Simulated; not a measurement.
An input:

Input:
```yaml
crystal:
  lattice:
    - [0.0, 3.1908098054, 3.1908098054]
    - [3.1908098054, 0.0, 3.1908098054]
    - [3.1908098054, 3.1908098054, 0.0]
  atoms:
    - { symbol: K, position: [0.0, 0.0, 0.0] }
    - { symbol: Cl, position: [0.5, 0.5, 0.5] }
kpoints:
  mp_grid: { grid: [8, 8, 8] }
  band_path:
    path:
      - [[0.0, 0.0, 0.0], [0.5, 0.0, 0.5], [0.625, 0.25, 0.625]]  # Γ-X-U
      - [[0.375, 0.375, 0.75], [0.0, 0.0, 0.0], [0.5, 0.5, 0.5], [0.5, 0.25, 0.75], [0.5, 0.0, 0.5]]  # K-Γ-L-W-X
      - [VBM, CBM]
    npoints: 18
basis: { xc_grid: 2 }
hamiltonian:
  xc: pbe
  pseudopotentials: { kind: paw }
scf:
  n_extra_bands: 8
  convergence: { dr2_threshold: 0.0000000001 }
  occupations: { method: fixed }
checkpoint: { write: static.run }
output:
  forces: true
  stress: true
  eigenvalues: true
  cutoff_correction: 700 eV
  dos:
    e_range: [-15.0, 12.0]
    de: 0.05
    nscf_kmesh: { grid: [11, 11, 11] }
    projected: { site_lists: { cell: [Cl, K] } }
```

Task: How many symmetry operations and irreducible k-points will the run report?

Result: 48 operations, 29 of 512 k-points.

Task: With a cutoff of 420 eV, how many plane waves at Γ?

Result: 1243.

It took very roughly 11 core-seconds on shared server cores.

Space group Fm-3m (rock salt). Symmetry was held in the PBE relaxation.

Potentials: the later of the program's two PAW sets.

The program is a plane-wave DFT code.
